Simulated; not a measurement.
With PBE (plane waves, PAW), MgRh in the CsCl type structure (Pm-3m) relaxes to a = 3.122 Å. Its formation energy from the elements is -0.44 eV/atom, with no fitted shifts.

Electronic character: metallic (no gap).

An equation-of-state fit gives a bulk modulus of 1150 kbar.

The workflow started from an entry of the Crystallography Open Database (COD). Its standing as an ambient phase is unchecked. Symmetry was held in the PBE relaxation; whether a distortion lowers the energy is not shown. The run is not spin-polarised. The references are the lowest solids computed at this level, not always the standard phases. Scalar-relativistic: spin–orbit coupling is off unless named, which matters more the heavier the elements.

Potentials: the later of the program's two PAW sets.
